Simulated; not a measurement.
Input:

Input:
```yaml
crystal:
  lattice:
    - [0.0, 2.4532863018, 2.4532863018]
    - [2.4532863018, 0.0, 2.4532863018]
    - [2.4532863018, 2.4532863018, 0.0]
  atoms:
    - { symbol: Y, position: [0.0, 0.0, 0.0] }
    - { symbol: N, position: [0.5, 0.5, 0.5] }
kpoints:
  mp_grid: { grid: [10, 10, 10] }
basis: { xc_grid: 2 }
hamiltonian:
  xc: pbe
  pseudopotentials: { paw: { folder: ./paw }, kind: paw }
scf:
  occupations: { method: gaussian, width: 0.01 }
relax:
  f_tol: 0.01
  max_steps: 60
  cell: { stress_tol: 0.015 }
output: { eigenvalues: true }
```

Output (shortened):

```
Pseudopotential: Y, paw, valence charge 11
Pseudopotential: N, paw, valence charge 5
Functional definition: PBE
Crystal: 2 atoms, lattice volume = 29.531 Å³
Basis set: ecut = 420 eV, 561 PW (Γ), exchange–correlation on 48×48×48 points (8 copies of the dense FFT grid, shifted against one another)
Bands: 12, of which v1, the nominal top of the filled ones, is band 8 counted from 1 (7 counted from 0)
Symmetry: 48 space group operations
Space group: Fm-3m (ITA 225), of the structure as read, at distance tolerance 3.1e-5 Å
k-points: 47 of 1000
SCF iter   1: F=—  HF=-4236.230073 eV  |F-HF|=—  |Δ(HF+E_count)|=         —  Δρ=4.74e-2  dr2=9.18e-1  ethr=3.10e-3  ⟨swp⟩=5.7  Hψ=2964  notcnv=0
preconditioner: auto → none
SCF iter   2: F=—  HF=-4236.100117 eV  |F-HF|=—  |Δ(HF+E_count)|=   1.30e-1  Δρ=1.94e-2  dr2=1.00e-1  ethr=3.10e-3  ⟨swp⟩=2.1  Hψ=1108  notcnv=0
SCF iter   3: F=—  HF=-4236.102419 eV  |F-HF|=—  |Δ(HF+E_count)|=   2.30e-3  Δρ=3.75e-3  dr2=3.52e-3  ethr=6.26e-4  ⟨swp⟩=2.0  Hψ=739  notcnv=0
SCF iter   4: F=—  HF=-4236.102864 eV  |F-HF|=—  |Δ(HF+E_count)|=   4.45e-4  Δρ=3.76e-4  dr2=3.32e-5  ethr=2.20e-5  ⟨swp⟩=2.6  Hψ=887  notcnv=0
SCF iter   5: F=—  HF=-4236.102860 eV  |F-HF|=—  |Δ(HF+E_count)|=   3.32e-6  Δρ=9.96e-5  dr2=3.27e-6  ethr=2.08e-7  ⟨swp⟩=2.6  Hψ=872  notcnv=0
SCF iter   6: F=—  HF=-4236.102860 eV  |F-HF|=—  |Δ(HF+E_count)|=   3.90e-7  Δρ=4.16e-5  dr2=6.39e-7  ethr=2.04e-8  ⟨swp⟩=1.9  Hψ=664  notcnv=0
SCF iter   7: F=-4236.102860 eV  HF=-4236.102860 eV  |F-HF|=9.16e-9  |Δ(HF+E_count)|=   1.22e-7  Δρ=5.52e-6  dr2=1.07e-8  ethr=6.25e-10  ⟨swp⟩=3.0  Hψ=1978  notcnv=0
SCF 1 converged in 7 iterations: F = -4236.102860 eV  dr2 = 1.07e-8
relax step   1: F+E_penalty+E_count = -4236.10285969 eV  Δ(F+E_penalty+E_count) = +0.000e0 eV  max|allowed force component| = 0.0 eV/Å  Δτ_max = 0.0000 Å  P = -0.034 GPa  Ω = 29.531 Å³  (7 SCF iters, dr2 threshold 1.00e-7 eV, accepted)
Crystal: 2 atoms, lattice volume = 29.517 Å³
iter 1 solved again at ethr=5.11e-9 eV; its pass at ethr=3.10e-3 eV (dr2=8.17e-7 eV) is discarded
SCF iter   1: F=—  HF=-4236.102878 eV  |F-HF|=—  |Δ(HF+E_count)|=         —  Δρ=4.59e-5  dr2=7.31e-7  ethr=5.11e-9  ⟨swp⟩=2.0  Hψ=3717  notcnv=0
preconditioner: auto → none
SCF iter   2: F=—  HF=-4236.102873 eV  |F-HF|=—  |Δ(HF+E_count)|=   5.46e-6  Δρ=9.67e-6  dr2=3.56e-8  ethr=4.57e-9  ⟨swp⟩=2.0  Hψ=684  notcnv=0
iter 3 did not close the SCF: its close was put off for the readings that it lacked (scf_convergence_deferred on its scf_iter line)
SCF iter   3: F=-4236.102873 eV  HF=-4236.102873 eV  |F-HF|=3.21e-10  |Δ(HF+E_count)|=   2.16e-9  Δρ=2.25e-6  dr2=1.11e-9  ethr=2.23e-10  ⟨swp⟩=2.0  Hψ=689  notcnv=0
iter 4 did not close the SCF: its close was put off for the readings that it lacked (scf_convergence_deferred on its scf_iter line)
SCF iter   4: F=-4236.102873 eV  HF=-4236.102873 eV  |F-HF|=9.09e-13  |Δ(HF+E_count)|=  5.10e-10  Δρ=2.01e-7  dr2=5.23e-12  ethr=6.95e-12  ⟨swp⟩=2.5  Hψ=922  notcnv=0
iter 5 did not close the SCF: its close was put off for the readings that it lacked (scf_convergence_deferred on its scf_iter line)
SCF iter   5: F=-4236.102873 eV  HF=-4236.102873 eV  |F-HF|=0.00e0  |Δ(HF+E_count)|=  9.09e-13  Δρ=3.05e-8  dr2=1.07e-13  ethr=1.00e-12  ⟨swp⟩=1.0  Hψ=564  notcnv=0
iter 6 did not close the SCF: its close was put off for the readings that it lacked (scf_convergence_deferred on its scf_iter line)
SCF iter   6: F=-4236.102873 eV  HF=-4236.102873 eV  |F-HF|=9.09e-13  |Δ(HF+E_count)|=    0.00e0  Δρ=3.39e-9  dr2=1.98e-15  ethr=1.00e-12  ⟨swp⟩=1.0  Hψ=564  notcnv=0
SCF iter   7: F=-4236.102873 eV  HF=-4236.102873 eV  |F-HF|=0.00e0  |Δ(HF+E_count)|=  9.09e-13  Δρ=8.09e-10  dr2=2.11e-16  ethr=1.00e-12  ⟨swp⟩=1.0  Hψ=1316  notcnv=0
SCF 2 converged in 7 iterations: F = -4236.102873 eV  dr2 = 2.11e-16
relax step   2: F+E_penalty+E_count = -4236.10287264 eV  Δ(F+E_penalty+E_count) = -1.295e-5 eV  max|allowed force component| = 0.0 eV/Å  Δτ_max = 0.0000 Å  P = +0.038 GPa  Ω = 29.517 Å³  energy of the carried Pulay correction = +1.308e-5 eV  (7 SCF iters, dr2 …
Crystal: 2 atoms, lattice volume = 29.524 Å³
iter 1 solved again at ethr=1.73e-9 eV; its pass at ethr=3.10e-3 eV (dr2=2.76e-7 eV) is discarded
SCF iter   1: F=—  HF=-4236.102872 eV  |F-HF|=—  |Δ(HF+E_count)|=         —  Δρ=2.67e-5  dr2=2.49e-7  ethr=1.73e-9  ⟨swp⟩=1.6  Hψ=3586  notcnv=0
preconditioner: auto → none
SCF iter   2: F=—  HF=-4236.102867 eV  |F-HF|=—  |Δ(HF+E_count)|=   5.39e-6  Δρ=5.65e-6  dr2=1.25e-8  ethr=1.56e-9  ⟨swp⟩=2.1  Hψ=686  notcnv=0
SCF iter   3: F=—  HF=-4236.102867 eV  |F-HF|=—  |Δ(HF+E_count)|=  9.76e-10  Δρ=1.22e-6  dr2=2.90e-10  ethr=7.82e-11  ⟨swp⟩=2.0  Hψ=686  notcnv=0
SCF iter   4: F=—  HF=-4236.102867 eV  |F-HF|=—  |Δ(HF+E_count)|=  1.47e-10  Δρ=1.09e-7  dr2=2.59e-12  ethr=1.81e-12  ⟨swp⟩=2.1  Hψ=942  notcnv=0
iter 5 did not close the SCF: its close was put off for the readings that it lacked (scf_convergence_deferred on its scf_iter line)
SCF iter   5: F=-4236.102867 eV  HF=-4236.102867 eV  |F-HF|=2.73e-12  |Δ(HF+E_count)|=  2.73e-12  Δρ=2.19e-8  dr2=5.14e-14  ethr=1.00e-12  ⟨swp⟩=1.0  Hψ=564  notcnv=0
iter 6 did not close the SCF: its close was put off for the readings that it lacked (scf_convergence_deferred on its scf_iter line)
SCF iter   6: F=-4236.102867 eV  HF=-4236.102867 eV  |F-HF|=9.09e-13  |Δ(HF+E_count)|=  2.73e-12  Δρ=4.66e-9  dr2=7.14e-15  ethr=1.00e-12  ⟨swp⟩=1.0  Hψ=564  notcnv=0
iter 7 did not close the SCF: its close was put off for the readings that it lacked (scf_convergence_deferred on its scf_iter line)
SCF iter   7: F=-4236.102867 eV  HF=-4236.102867 eV  |F-HF|=9.09e-13  |Δ(HF+E_count)|=  1.82e-12  Δρ=8.12e-10  dr2=2.47e-16  ethr=1.00e-12  ⟨swp⟩=1.0  Hψ=564  notcnv=0
iter 8 did not close the SCF: its close was put off for the readings that it lacked (scf_convergence_deferred on its scf_iter line)
SCF iter   8: F=-4236.102867 eV  HF=-4236.102867 eV  |F-HF|=0.00e0  |Δ(HF+E_count)|=  9.09e-13  Δρ=2.09e-10  dr2=1.37e-17  ethr=1.00e-12  ⟨swp⟩=1.0  Hψ=564  notcnv=0
SCF iter   9: F=-4236.102867 eV  HF=-4236.102867 eV  |F-HF|=0.00e0  |Δ(HF+E_count)|=    0.00e0  Δρ=5.97e-11  dr2=1.29e-18  ethr=1.00e-12  ⟨swp⟩=1.3  Hψ=1332  notcnv=0
SCF 3 converged in 9 iterations: F = -4236.102867 eV  dr2 = 1.29e-18
relax step   3: F+E_penalty+E_count = -4236.10286658 eV  Δ(F+E_penalty+E_count) = -6.888e-6 eV  max|allowed force component| = 0.0 eV/Å  Δτ_max = 0.0000 Å  P =  0.000 GPa  Ω = 29.524 Å³  energy of the carried Pulay correction = +6.198e-6 eV  (9 SCF iters, accepted)
Crystal: 2 atoms, lattice volume = 29.524 Å³
iter 1 solved again at ethr=6.07e-8 eV; its pass at ethr=3.10e-3 eV (dr2=9.71e-6 eV) is discarded
SCF iter   1: F=—  HF=-4236.102872 eV  |F-HF|=—  |Δ(HF+E_count)|=         —  Δρ=8.12e-7  dr2=2.06e-10  ethr=6.07e-8  ⟨swp⟩=3.0  Hψ=4792  notcnv=0
preconditioner: auto → none
SCF iter   2: F=—  HF=-4236.102867 eV  |F-HF|=—  |Δ(HF+E_count)|=   5.63e-6  Δρ=6.09e-7  dr2=1.21e-10  ethr=1.29e-12  ⟨swp⟩=3.0  Hψ=1138  notcnv=0
SCF iter   3: F=—  HF=-4236.102867 eV  |F-HF|=—  |Δ(HF+E_count)|=  1.46e-11  Δρ=3.32e-7  dr2=3.56e-11  ethr=1.00e-12  ⟨swp⟩=1.0  Hψ=564  notcnv=0
SCF iter   4: F=—  HF=-4236.102867 eV  |F-HF|=—  |Δ(HF+E_count)|=  9.09e-13  Δρ=1.77e-7  dr2=9.90e-12  ethr=1.00e-12  ⟨swp⟩=1.0  Hψ=564  notcnv=0
SCF iter   5: F=—  HF=-4236.102867 eV  |F-HF|=—  |Δ(HF+E_count)|=  1.82e-12  Δρ=1.57e-7  dr2=7.81e-12  ethr=1.00e-12  ⟨swp⟩=1.0  Hψ=564  notcnv=0
SCF iter   6: F=—  HF=-4236.102867 eV  |F-HF|=—  |Δ(HF+E_count)|=  9.09e-13  Δρ=1.67e-7  dr2=8.83e-12  ethr=1.00e-12  ⟨swp⟩=1.0  Hψ=564  notcnv=0
iter 7 did not close the SCF: its close was put off for the readings that it lacked (scf_convergence_deferred on its scf_iter line)
SCF iter   7: F=-4236.102867 eV  HF=-4236.102867 eV  |F-HF|=9.09e-13  |Δ(HF+E_count)|=  1.82e-12  Δρ=4.49e-8  dr2=5.91e-13  ethr=1.00e-12  ⟨swp⟩=1.0  Hψ=564  notcnv=0
iter 8 did not close the SCF: its close was put off for the readings that it lacked (scf_convergence_deferred on its scf_iter line)
SCF iter   8: F=-4236.102867 eV  HF=-4236.102867 eV  |F-HF|=1.82e-12  |Δ(HF+E_count)|=  9.09e-13  Δρ=6.80e-8  dr2=1.45e-12  ethr=1.00e-12  ⟨swp⟩=1.0  Hψ=564  notcnv=0  recentre
iter 9 did not close the SCF: its close was put off for the readings that it lacked (scf_convergence_deferred on its scf_iter line)
SCF iter   9: F=-4236.102867 eV  HF=-4236.102867 eV  |F-HF|=2.73e-12  |Δ(HF+E_count)|=  3.64e-12  Δρ=3.27e-8  dr2=3.17e-13  ethr=1.00e-12  ⟨swp⟩=1.0  Hψ=564  notcnv=0
iter 10 did not close the SCF: its close was put off for the readings that it lacked (scf_convergence_deferred on its scf_iter line)
SCF iter  10: F=-4236.102867 eV  HF=-4236.102867 eV  |F-HF|=0.00e0  |Δ(HF+E_count)|=  1.82e-12  Δρ=2.39e-9  dr2=2.10e-15  ethr=1.00e-12  ⟨swp⟩=1.0  Hψ=564  notcnv=0
SCF iter  11: F=-4236.102867 eV  HF=-4236.102867 eV  |F-HF|=1.82e-12  |Δ(HF+E_count)|=  9.09e-13  Δρ=8.01e-10  dr2=1.51e-16  ethr=1.00e-12  ⟨swp⟩=2.1  Hψ=1617  notcnv=0
SCF 4 converged in 11 iterations: F = -4236.102867 eV  dr2 = 1.51e-16
relax step   4: F+E_penalty+E_count = -4236.10286658 eV  Δ(F+E_penalty+E_count) = -9.095e-13 eV  max|allowed force component| = 0.0 eV/Å  Δτ_max = 0.0000 Å  P =  0.000 GPa  Ω = 29.524 Å³  stress off target by 4.97e-4 GPa  SCF on the basis re-selected at this …
basis re-selected at this cell: Δ(F+E_penalty+E_count) = -9.095e-13 eV, ΔP =  0.000 GPa vs the last step
the relaxation is at rest under the 48 symmetry operations that the run kept from its start: a minimum is not shown …
SCF converged after 11 iterations
Stability not checked: this state was not tested for a lower state beside it, because too few of the mixer's solves of this state at the end of the SCF gave a …
Free energy (F): -4236.102867 eV
Harris-Foulkes:  -4236.102867 eV  (|F-HF|=1.82e-12)
Internal energy: -4236.102867 eV  (E = F + TS)
E sigma→0 (E₀):  -4236.102867 eV
Fermi energy:    11.977736 eV
--- Per-component energies (eV) ---
  E_band       = -51.772027
  E_kinetic    = 445.768163
  E_local      = -584.821250  (includes V_loc(G=0)·N_el)
  E_nonlocal   = 60.416664
  E_hartree    = 183.917151
  E_xc         = -240.399080
  E_vxc        = -283.874778  (∫ρ·V_xc dr)
  E_paw        = -2942.755293  (= ΣΔE_a)
  E_vpaw       = -57.095973  (= ΣTr[D̂ρ^β])
  E_aug_tail   = 0.000844  (compensation charges beyond the density's cutoff)
  E_ewald      = -1158.230065
  E_smearing   =  0.000000  (= −TS)
  E_closure    = 0.000000  (closes the sum)
  Σ components = -4236.102867   (vs F -4236.102867, Δ=0.00e0)
  [band-id]    e_kinetic+e_local+e_nonlocal+2·e_hartree+e_vxc+e_vpaw+e_augmentation_tail = -51.772027   (vs E_band -51.772027, Δ=-4.69e-8)
--- Forces (eV/Å), atoms counted from 1 ---
  atom   1  Y      0.00000000     0.00000000     0.00000000
  atom   2  N      0.00000000     0.00000000     0.00000000
  max |Σ_I F_I| component: 0.0 eV/Å
--- Stress (GPa, compression-positive) ---
       -0.000497       0.000000       0.000000
        0.000000      -0.000497       0.000000
        0.000000       0.000000      -0.000497
  P = ⅓ Tr σ = -0.0005 GPa (-0.005 kbar)
--- Band table (eV; the first three rows and the last of 47) ---
  k-point 0: bands = ["-28.9705", "-8.6321", "-8.6321", "-8.6321", "-0.9903", "11.8741", "11.8741", "11.8741", "15.0000", "15.0000", "15.0000", "15.9451"]
  k-point 1: bands = ["-28.9597", "-8.7506", "-8.6400", "-8.6400", "-0.8234", "11.2529", "11.5391", "11.5391", "15.0746", "15.2424", "15.2424", "16.5241"]
  k-point 2: bands = ["-28.9314", "-9.0429", "-8.6605", "-8.6605", "-0.3968", "10.0601", "10.8598", "10.8598", "15.2931", "15.8861", "15.8861", "17.7325"]
  k-point 46: bands = ["-28.8195", "-9.2811", "-9.1255", "-9.0197", "-0.1471", "9.8912", "10.2925", "10.4212", "14.8833", "16.8438", "19.0578", "19.7146"]
--- Relaxed structure (3 steps of the walk, 2 accepted, 1 SCFs on fresh bases) ---
  F+E_penalty+E_count = -4236.10286658 eV   max|allowed force component| = 0.0 eV/Å   (the final SCF, on the basis selected at the relaxed cell)
  cell:  # Å, volume = 29.5245 Å³
    - [0.0, 2.4531117442523698, 2.4531117442523698]
    - [2.4531117442523698, 0.0, 2.4531117442523698]
    - [2.4531117442523698, 2.4531117442523698, 0.0]
  atoms:
    - { symbol: Y, position: [1.599041193961359e-47, -1.599041193961359e-47, -1.9709112390686518e-47] }
    - { symbol: N, position: [0.5, 0.5, 0.5] }
```

Cost: around 4 core-seconds (rough) on shared cores.

The PBE relaxation kept the symmetry of its start. No spin polarisation was allowed. Scalar-relativistic: spin–orbit coupling is off unless named, which matters more the heavier the elements.

Potentials: the earlier of the program's two PAW sets.

The program is a plane-wave DFT code.
